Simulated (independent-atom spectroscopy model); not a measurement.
Model calculation of the angle-resolved photoelectron peak ratio of a uniform film on a substrate, with effective attenuation lengths from TPP-2M inelastic mean free paths (nominal band gaps) corrected for elastic scattering by the single-scattering albedo, Dirac-Hartree-Slater cross sections, magic-angle geometry in the dipole approximation. Angles are from the surface normal. Film BN (2.07 g/cm³) on InP (4.81 g/cm³), photon energy 1486.7 eV, peaks N 1s (film) and In 3d5/2 (substrate).

Attenuation lengths: 2.86 nm for the film peak in the film, 2.76 nm for the substrate peak in the film and 1.98 nm in the substrate.

Q: The model is R = R∞·[1 − exp(−d/(L_f cos θ))]/exp(−d/(L_s cos θ)), with L_f and L_s the lengths of the film and substrate peaks in the film, and R∞ = 0.5006 the ratio of the two bulk signals. How thick is the film?

| emission angle (°) | film/substrate ratio |
| --- | --- |
| 0 | 3.86 |
| 10 | 4.01 |
| 20 | 4.51 |
| 30 | 5.61 |
| 40 | 7.98 |
| 45 | 10.3 |
| 50 | 14.1 |
| 55 | 21.5 |

A: d = 6.0 nm. At normal emission 1 − exp(−d/L_f) = 0.878 and exp(−d/L_s) = 0.114, which gives R ≈ 3.86.
